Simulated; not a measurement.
Given:

NaCl:
Space group Pm-3m (No. 221); a = b = c = 3.369 Å, α = β = γ = 90.00°

```
atom  site  symmetry       x       y       z
----  ----  --------  ------  ------  ------
Na      1a      m-3m  0.0000  0.0000  0.0000
Cl      1b      m-3m  0.5000  0.5000  0.5000
```

This is the LDA-relaxed structure.

### Question
All from the unnamed program at the LDA level (PAW), unless another level is named. Predict the Born charges (a third of the trace).

### Answer
Na +1.17, Cl -1.17 e.

### Question
What about the static dielectric constant ε0 (ions relaxed, cell fixed)?

### Answer
12.7.

### Question
What about the electronic dielectric constant ε∞ (DFPT)?

### Answer
2.89.

This is a known high-pressure phase of the composition, computed here at zero pressure and temperature. The cell was relaxed with LDA under the symmetry of its start. At this level the phase is dynamically unstable (imaginary phonons).

Potentials: the later of the program's two PAW sets.
